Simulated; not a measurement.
Here is the system:

InF$_{3}$:
```
InF3
1.0
    2.69851     1.55798     4.83140
   -2.69851     1.55798     4.83140
    0.00000    -3.11597     4.83140
In F
2 6
Direct
  0.50000   0.50000   0.50000
  0.00000   0.00000   0.00000
  0.37309   0.75000   0.12691
  0.62691   0.25000   0.87309
  0.12691   0.37309   0.75000
  0.87309   0.62691   0.25000
  0.75000   0.12691   0.37309
  0.25000   0.87309   0.62691
```

This is the PBEsol-relaxed structure. Cartesian axes are those of the cell as given.

Question: All from DFT-PBEsol with PAW potentials, unless another level is named. Estimate the Poisson's ratio.

Answer: 0.07.

Question: And the elastic constants (relaxed ions, GPa)?

Answer: C11 = 37.5, C12 = -10.6, C13 = 18.7, C14 = -17.8, C33 = 61.8, C44 = 36.4.

Space group R-3c. The workflow started from a Materials Project entry (that database holds measured and hypothetical structures alike); the Crystallography Open Database files this formula in space group No. 167, but the cells were not matched. Whether it is the stable phase at ambient conditions was not checked. The PBEsol relaxation kept the symmetry of its start; whether a distortion lowers the energy is not shown.

Potentials: the later of the program's two PAW sets.
